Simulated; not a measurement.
# zincblende-structured AcP

The computed numbers are results of PBE, scalar-relativistic (no spin polarisation) in a plane-wave PAW code at 600 eV, Γ-centred 10×10×10 mesh, 0.05 eV Gaussian smearing; PAW files: the program's generated set soft_2.

```
CELL_PARAMETERS angstrom
0.00000 3.43372 3.43372
3.43372 0.00000 3.43372
3.43372 3.43372 0.00000
ATOMIC_POSITIONS crystal
Ac 0.00000 0.00000 0.00000
P 0.25000 0.25000 0.25000
```

The cell came from substitution into a structure type; whether the compound takes it is for experiment to say.

Cell and atoms are those of this level's equilibrium.

Elastic constants come from the stress of slightly strained cells with relaxed atoms, in GPa, Voigt order xx, yy, zz, yz, xz, xy in the Cartesian frame of the vectors above.

```
45.5 40.5 40.5  0.0  0.0  0.0
40.5 45.5 40.5  0.0  0.0  0.0
40.5 40.5 45.5  0.0  0.0  0.0
 0.0  0.0  0.0  9.3  0.0  0.0
 0.0  0.0  0.0  0.0  9.3  0.0
 0.0  0.0  0.0  0.0  0.0  9.3
```

**Question.** Is the crystal mechanically stable, and what are its polycrystalline moduli?

**Answer.** Stable against homogeneous strain: the smallest eigenvalue of the tensor is 4.9 GPa. Hill averages: K = 42 GPa, G = 5.5 GPa, E = 15.7 GPa, ν = 0.44.

For a cubic crystal three numbers say it all: C11 = 45.5, C12 = 40.5, C44 = 9.3 GPa. K = (C11 + 2C12)/3 = 42.2 GPa. The two shear moduli are C44 and C′ = (C11 − C12)/2 = 2.5 GPa, so Zener's ratio C44/C′ is 3.77: the crystal is stiffest along ⟨111⟩ and softest along ⟨100⟩. The Cauchy pressure C12 − C44 is 31 GPa; pair forces would make it zero if every atom sat on a centre of inversion, which isn't so here, so internal relaxation also enters.

The equation of state, an independent route, gives B0 = 42 GPa, against 42 GPa here.

These numbers lack spin–orbit coupling.

Wall-clock times with 2 atoms in the input, where recorded: PBE single point (8 runs), 6.1 to 47 s each; PBE elastic-constant run, 3.8 min. They ran on 2 threads (processor not recorded). This isn't a like-for-like benchmark. The program was a development build.
